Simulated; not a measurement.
TiTe:
```
TiTe
1.0
    3.63921     0.00000     0.00000
   -1.81961     3.15165     0.00000
    0.00000     0.00000     7.59883
Te Ti
2 2
Cartesian
  0.00000   0.00000   0.00000
  0.00000   0.00000   3.79942
  0.00000   2.10110   1.89971
  1.81961   1.05055   5.69913
```

Relaxed with r²SCAN. Special points in fractions of this cell's reciprocal vectors: Γ (0.000, 0.000, 0.000); M (0.500, 0.000, 0.000); K (0.333, 0.333, 0.000); A (0.000, 0.000, 0.500); L (0.500, 0.000, 0.500); H (0.333, 0.333, 0.500).

**Question.** List the band energies nearest the Fermi level at these points for r²SCAN with spin–orbit coupling (plane waves, PAW).

**Answer.** In eV from the Fermi level; about four levels below and three above (degenerate sets whole), none deeper than 8.9 eV; points with the same levels are listed once.

```
k                    below                above
-  -----------------------  -------------------
Γ  -0.18 -0.18 -0.15 -0.15  0.07 0.07 0.19 0.19
M  -1.75 -1.75 -0.24 -0.24  0.18 0.18 0.40 0.40
K  -0.26 -0.26 -0.23 -0.23  0.79 0.79 0.89 0.89
A  -0.21 -0.21 -0.21 -0.21  0.28 0.28 0.28 0.28
L  -0.86 -0.86 -0.86 -0.86  0.93 0.93 0.93 0.93
H  -4.32 -4.32 -4.30 -4.30  0.05 0.05 0.13 0.13
```

Space group P6_3/mmc, anti-NiAs type: Te is on the octahedral (Ni) sites and Ti on the trigonal-prismatic (As) sites, the reverse of the usual NiAs arrangement of transition-metal tellurides, so the levels are not those of NiAs-type TiTe. The workflow started from an entry of the Crystallography Open Database (COD). Its standing as an ambient phase is unchecked. The cell was relaxed with r²SCAN under the symmetry of its start; whether a distortion lowers the energy is not shown. No spin polarisation was allowed.

Potentials: the later of the program's two PAW sets.
